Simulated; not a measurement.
AlAs:
```
AlAs
1.0
    0.00000     2.83821     2.83821
    2.83821     0.00000     2.83821
    2.83821     2.83821     0.00000
Al As
1 1
Direct
  0.00000   0.00000   0.00000
  0.25000   0.25000   0.25000
```

Relaxed with r²SCAN.

Task: Give the Bader charges and basin volumes of the independent atoms, the unnamed program at the r²SCAN level (PAW).

Result: 

```
atom  Bader charge (e)  Bader volume (Å³)
----  ----------------  -----------------
Al1              +2.08                7.4
As2              -2.08               38.3
```

Space group F-43m (zinc blende). The r²SCAN relaxation kept the symmetry of its start.

Potentials: the earlier of the program's two PAW sets. The files were generated under PBE; for other functionals the program regenerates the frozen cores, and for LDA and PBEsol the local potential too.
